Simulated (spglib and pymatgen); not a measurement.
Simulated powder pattern, Co Kα, λ = 1.79026 Å (kinematic, ideal powder, no thermal factors, no anomalous dispersion; the 14 strongest lines at most, above 1 %, up to 2θ = 90°):

| 2θ (°) | I/Imax (%) |
|---|---|
| 25.20 | 10.0 |
| 25.93 | 19 |
| 36.47 | 100 |
| 36.99 | 48 |
| 45.29 | 37 |
| 51.74 | 17 |
| 53.31 | 32 |
| 58.77 | 5.3 |
| 59.85 | 4.7 |
| 65.30 | 19 |
| 66.32 | 36 |
| 77.49 | 20 |
| 78.76 | 9.7 |
| 87.56 | 9.2 |

To which candidate does the pattern belong?
(A) BaTiO3, Pm-3m (No. 221), a = b = c = 4.0077 Å, α = β = γ = 90.00°
(B) BaTiO3, P4mm (No. 99), a = b = 3.9904 Å, c = 4.1027 Å, α = β = γ = 90.00°
(C) BaTiO3, Amm2 (No. 38), a = 3.9833 Å, b = 5.7252 Å, c = 5.7507 Å, α = β = γ = 90.00°
(D) BaTiO3, R3m, hexagonal axes (No. 160), a = b = 5.6965 Å, c = 7.0067 Å, α = β = 90.00°, γ = 120.00°

B, BaTiO3, P4mm (No. 99), a = b = 3.9904 Å, c = 4.1027 Å, α = β = γ = 90.00°

Other candidates: BaTiO3, DFT-relaxed, Materials Project mp-2998; BaTiO3, DFT-relaxed, Materials Project mp-5020; BaTiO3, DFT-relaxed, Materials Project mp-5777.

The structure is the DFT-relaxed one (GGA, GGA+U or r2SCAN) of Materials Project entry mp-5986. (spglib and pymatgen; tolerance 0.01 Å.)
